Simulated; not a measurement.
KF (rock salt, Fm-3m) at seven volumes, plane-wave PAW PBE, scaled uniformly. One row is withheld.

| V (Å³/atom) | P (GPa) | gap on the k-mesh (eV) |
|---|---|---|
| 18.118 | 3.43 | 6.46 |
| 18.715 | 2.08 | 6.28 |
| 19.313 | 0.95 | 6.12 |
| 19.910 | 0.00 | 5.96 |
| 20.507 | -0.80 | 5.82 |
| 21.104 | -1.47 | 5.68 |
| 21.702 | ? | ? |

Problem. Fit the shown pressures and predict the withheld one.

Solution. P = (3/2)B₀(x^(7/2) − x^(5/2))[1 + (3/4)(B′ − 4)(x − 1)] with x = (V₀/V)^(2/3). Least squares on the six rows gives V₀ = 19.910 Å³/atom, B₀ = 29.0 GPa, B′ = 4.79. At V = 21.702, x = 0.9442 and P = -2.03 GPa. The run itself gave -2.03 GPa.

Problem. Do the same for the gap.

Solution. A parabola in y = ln(V/V₀) gives E_g = 5.96 + (-5.0)y + (3)y² eV; at y = 0.0862 that is 5.55 eV. The run gave 5.55 eV.

The PBE relaxation kept the symmetry of its start; phonons on a q-mesh show no instability.

Potentials: the later of the program's two PAW sets.
